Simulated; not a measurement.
Data:

CaTiHO$_{2}$:
```cif
data_HCaO2Ti
_chemical_formula_sum 'Ca1 Ti1 O2 H1'
_space_group_name_H-M_alt 'P 1'
_space_group_IT_number 1
_cell_length_a 3.89777
_cell_length_b 3.89777
_cell_length_c 3.53164
_cell_angle_alpha 90.000
_cell_angle_beta 90.000
_cell_angle_gamma 90.000
loop_
_space_group_symop_operation_xyz
  'x, y, z'
loop_
_atom_site_label
_atom_site_type_symbol
_atom_site_fract_x
_atom_site_fract_y
_atom_site_fract_z
_atom_site_occupancy
Ca1 Ca 0.50000 0.50000 0.50000 1
Ti1 Ti 0.00000 0.00000 0.00000 1
O1 O 0.50000 0.00000 0.00000 1
O2 O 0.00000 0.50000 0.00000 1
H1 H 0.00000 0.00000 0.50000 1
```

This is the PBEsol-relaxed structure.

Q: All from DFT-PBEsol with PAW potentials, unless another level is named. Predict the bulk modulus (Birch–Murnaghan fit).

A: 138 GPa.

Q: And the highest zone-centre frequency?

A: 1941 cm^-1.

Space group P4/mmm. The start of the workflow was typed in or built on a structure type; neither database checked (COD, Materials Project) lists it. Its standing as an ambient phase is unchecked. The cell was relaxed with PBEsol under the symmetry of its start; its stability against distortions is not shown here. The workflow began spin-polarised and lost its moments. The cell computed holds one magnetic atom, so no antiferromagnetic order was within reach. As this level gives no gap, phonon frequencies hold no LO–TO term and depend on the k-mesh and smearing (Fermi–Dirac, 0.1 eV here).

Potentials: the earlier of the program's two PAW sets. The files were generated under PBE; for other functionals the program regenerates the frozen cores, and for LDA and PBEsol the local potential too.
